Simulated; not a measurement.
The relaxed structure here is a generated cell of P: the first start was made by placing the elements on the sites of a structure type, and the end was not matched to a known phase here, so it may be hypothetical. Known forms of P include space group No. 64.

A relaxed structure of P. Space group P6₃/mmc (No. 194). All values below come from r2SCAN (plane waves to 500 eV, PAW, scalar-relativistic).

```xyz
4
Lattice="3.9644 0.0000 0.0000 -1.9822 3.4333 0.0000 0.0000 0.0000 4.9166" Properties=species:S:1:pos:R:3 pbc="T T T"
P      0.0000     0.0000     1.2292
P      0.0000     0.0000     3.6875
P      0.0000     2.2889     1.2292
P      1.9822     1.1444     3.6875
```

- Volume per atom: 16.73 Å³
- Band gap: zero (metallic)
- Density of states at the Fermi level: about 0.25 states/eV/atom (0.05 eV Fermi–Dirac broadening, 14×14×10 k-mesh)
- Shortest distances: P–P 2.29 Å
- k-mesh: 14×14×10

No spin polarisation in the result.

The run could not lower the symmetry of its start; a shaken copy of this end point relaxes with r2SCAN to P2/m (No. 10), 0.58 eV/atom lower.
